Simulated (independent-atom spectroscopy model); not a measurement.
Simulated without chemical shifts from Dirac-Slater cross sections, dipole angular factors and TPP-2M paths; analyser transmission is flat. The TPP-2M gap parameter is 2.3 eV. The tabulated P 2p energy lies about 5 eV above that of elemental phosphorus, near the values of phosphates. Listed are full shells bound by more than 14 eV, with kinetic energy above 150 eV and area above 1 % of the strongest (a doublet is listed only if both partners pass the cuts on binding and kinetic energy, and then whole if its stronger partner passes 1 %); Auger lines and the 2s levels of N, O and F are left out, and shallow levels are bands in real solids. Conditions: photon energy 1486.7 eV, 90° between source and analyser; density 4.14 g/cm³.

Q: Which composition gives this spectrum?

| binding energy (eV) | relative intensity |
| --- | --- |
| 16.2 | 1.6 |
| 18.7 | 13.2 |
| 100.0 | 27.3 |
| 103.5 | 14.2 |
| 135.3 | 9.2 |
| 136.2 | 4.7 |
| 159.5 | 15.4 |
| 189.3 | 15.8 |
| 1116.4 | 100.0 |
| 1143.2 | 48.8 |
| 1299.0 | 21.2 |

In this model the signal per atom, relative to the largest, is 0.158 for the peak at 189.3, 1.00 for the peak at 1116.4.

A. GaP₂
B. Ga₃P
C. Ga₂P
D. GaP

A: D. Assignments: 16.2 P 3s, 18.7 Ga 3d, 100.0 Ga 3p3/2, 103.5 Ga 3p1/2, 135.3 P 2p3/2, 136.2 P 2p1/2, 159.5 Ga 3s, 189.3 P 2s, 1116.4 Ga 2p3/2, 1143.2 Ga 2p1/2, 1299.0 Ga 2s. Intensity over signal per atom gives P 15.8/0.158 ≈ 100, Ga 100.0/1.00 ≈ 100, in the ratio 1 : 1.
